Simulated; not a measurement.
**InSb₃: what changed settings do**

The reference input for the program (plane-wave DFT with PAW):

```yaml
crystal:
  lattice:
    - [4.806367, 0.0, 0.0]
    - [0.0, 4.806367, 0.0]
    - [0.0, 0.0, 4.806367]
  atoms:
    - { symbol: In, position: [0.0, 0.0, 0.0] }
    - { symbol: Sb, position: [0.5, 0.0, 0.5] }
    - { symbol: Sb, position: [0.0, 0.5, 0.5] }
    - { symbol: Sb, position: [0.5, 0.5, 0.0] }
basis:
  ecutwfc: 420
kpoints:
  mp_grid: { grid: [6, 6, 6] }
hamiltonian:
  xc: pbe
scf:
  occupations: { method: gaussian, width: 0.1 }
output:
  forces: true
  stress: true
  eigenvalues: true
```

Command:

```bash
dft run input.yaml --threads 1 --pin off --max-ram 1331MiB --backend cpu --events-out ev --progress --plain --runs-dir out
```

The run converges in 7 SCF iterations on 20 irreducible k-points: pressure 0.17 GPa, no gap.

These settings were drawn at random to show what each does; none of the numbers is a converged property of the crystal. Each trial's input is given as a difference from the reference's; energies are extrapolated to zero smearing where there is one, and pressure is positive in compression.

Question: Trial 1:

```diff
 basis:
-  ecutwfc: 420
+  ecutwfc: "26 Ry"
+  ecutrho_ratio: 8
 kpoints:
-  mp_grid: { grid: [6, 6, 6] }
+  mp_grid: { kspacing: 0.79 }
 hamiltonian:
-  xc: pbe
+  xc: pbesol
 scf:
+  eigensolver: { kind: davidson, full_accuracy: true }
+  max_iter: 60
```

How does this run end?

Answer: The run converges in 6 SCF iterations on 4 irreducible k-points: pressure -5.41 GPa, no gap. It warns that the cutoff lies under the recommended one, 420 eV for these potentials.

Question: Trial 2:

```diff
 crystal:
+  symmetry: { detect: false }
 basis:
-  ecutwfc: 420
+  ecutwfc: 310
 kpoints:
-  mp_grid: { grid: [6, 6, 6] }
+  mp_grid: { kspacing: 0.79 }
+magnetization:
+  spin_polarized: true
```

How does this run end?

Answer: The run converges in 10 SCF iterations on 8 irreducible k-points: energy 7.62 meV per atom below the reference, pressure -2.35 GPa, no gap, cell moment 0.00 μB. It warns that the cutoff lies under the recommended one, 420 eV for these potentials; that no starting moments were given; that the state wasn't tested for a lower one.

Question: Trial 3:

```diff
 basis:
-  ecutwfc: 420
+  ecutwfc: "10 Ha"
+  ecutrho_ratio: 5
 kpoints:
-  mp_grid: { grid: [6, 6, 6] }
+  mp_grid: { grid: [1, 1, 1] }
 hamiltonian:
-  xc: pbe
+  xc: lda
+  hubbard: { sites: [{ species: In, l: d, u: 6.4, j: 0.42 }] }
 scf:
+  mixing: { beta: 0.061, ndim: 3 }
+  max_iter: 94
```

How does this run end?

Answer: The run converges in 8 SCF iterations on 1 irreducible k-point: pressure 5.47 GPa, no gap. It warns that the cutoff lies under the recommended one, 420 eV for these potentials. Under a U the state reached may not be the lowest.

Question: Trial 4 (strained):

```diff
 crystal:
   lattice:
-    - [4.806367, 0.0, 0.0]
-    - [0.0, 4.806367, 0.0]
-    - [0.0, 0.0, 4.806367]
+    - [5.0972182833, -0.0847722301, -0.2016910483]
+    - [-0.0847722301, 5.2711401195, -0.0294511953]
+    - [-0.2016910483, -0.0294511953, 4.6356852432]
```

How does this run end?

Answer: The run converges in 7 SCF iterations on 112 irreducible k-points: energy 56.2 meV per atom above the reference, pressure -4.06 GPa, no gap.

Question: Trial 5 (origin moved):

```diff
 crystal:
   atoms:
-    - { symbol: In, position: [0.0, 0.0, 0.0] }
-    - { symbol: Sb, position: [0.5, 0.0, 0.5] }
-    - { symbol: Sb, position: [0.0, 0.5, 0.5] }
-    - { symbol: Sb, position: [0.5, 0.5, 0.0] }
+    - { symbol: In, position: [0.764, 0.472, 0.409] }
+    - { symbol: Sb, position: [1.264, 0.472, 0.909] }
+    - { symbol: Sb, position: [0.764, 0.972, 0.909] }
+    - { symbol: Sb, position: [1.264, 0.972, 0.409] }
 basis:
-  ecutwfc: 420
+  ecutwfc: 550
 hamiltonian:
-  xc: pbe
+  xc: pbesol
 scf:
-  occupations: { method: gaussian, width: 0.1 }
+  occupations: { method: fermi_dirac, width: 0.0078 }
```

What does the program give?

Answer: The run converges in 7 SCF iterations on 20 irreducible k-points: pressure -2.68 GPa, no gap.

Question: Trial 6:

```diff
 basis:
-  ecutwfc: 420
+  ecutwfc: 250
+  xc_grid: fine
 hamiltonian:
-  xc: pbe
+  xc: rpbe
 scf:
-  occupations: { method: gaussian, width: 0.1 }
+  occupations: { method: fermi_dirac, width: 0.48 }
+  n_extra_bands: 20
+  convergence: { dr2_threshold: "1e-9 eV" }
+  max_iter: 88
```

How does this run end?

Answer: The program refuses the input:

```text
Error: YAML parse error: error: line 13 column 12: basis.xc_grid: `fine` is not a whole number from 1 to 63 (the points along each axis for each point of the dense box); leave the key out and the level goes by the root key accuracy, what the run computes, its functional and its kind of files
```

Next try, with these keys changed back:

```diff
 basis:
-  xc_grid: fine
```

The run converges in 9 SCF iterations on 20 irreducible k-points: pressure 1.64 GPa (unreliable at so low a cutoff), no gap. It warns that the cutoff lies under the recommended one, 420 eV for these potentials; that the SCF threshold is loose for the stress.

Question: Trial 7:

```diff
 hamiltonian:
-  xc: pbe
+  xc: revpbe
 scf:
-  occupations: { method: gaussian, width: 0.1 }
+  occupations: { method: tetrahedron_uncorrected }
```

What does the program give?

Answer: The run converges in 7 SCF iterations on 20 irreducible k-points: pressure 1.39 GPa, no gap. It warns that the printed bands weren't solved further after the SCF.

Wall times with 4 atoms in the input, where recorded: LDA+U single point, 1.1 s; RPBE single point, 1.8 s; PBE single point (3 runs), 1.2 to 8.7 s each; revPBE single point, 2.1 s; PBEsol single point (2 runs), 1.2 to 3.1 s each. They ran on one thread (processor not recorded). This isn't a like-for-like benchmark. The program was a development build.
